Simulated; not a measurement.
AlRh:
```
CELL_PARAMETERS angstrom
      2.97153     0.00000     0.00000
      0.00000     2.97153     0.00000
      0.00000     0.00000     2.97153
ATOMIC_POSITIONS crystal
  Al 0.50000 0.50000 0.50000
  Rh 0.00000 0.00000 0.00000
```

Relaxed with PBEsol. Special points in fractions of this cell's reciprocal vectors: Γ (0.000, 0.000, 0.000); X (0.000, 0.500, 0.000); M (0.500, 0.500, 0.000); R (0.500, 0.500, 0.500).

Task: List the band energies nearest the Fermi level at these points for PBEsol with spin–orbit coupling (plane waves, PAW).

Result: In eV from the Fermi level; about four levels below and three above (degenerate sets whole), none deeper than 8.9 eV; points with the same levels are listed once.

| k | below | above |
|---|---|---|
| Γ | -1.84 -1.84 -1.84 -1.84 -1.59 -1.59 | 4.81 4.81 5.11 5.11 5.11 5.11 |
| X | -3.22 -3.22 -1.54 -1.54 | 0.26 0.26 6.58 6.58 |
| M | -2.51 -2.51 -0.59 -0.59 | 3.43 3.43 4.43 4.43 |
| R | -0.51 -0.51 -0.51 -0.51 | 1.78 1.78 2.41 2.41 |

Space group Pm-3m (CsCl type). A made-up cell: these elements were put on the sites of a structure type; the Crystallography Open Database copy checked does not list it. Whether it is the stable phase at ambient conditions was not checked. The PBEsol relaxation kept the symmetry of its start; whether a distortion lowers the energy is not shown. No spin polarisation was allowed.

Potentials: the earlier of the program's two PAW sets. The files were generated under PBE; for other functionals the program regenerates the frozen cores, and for LDA and PBEsol the local potential too.
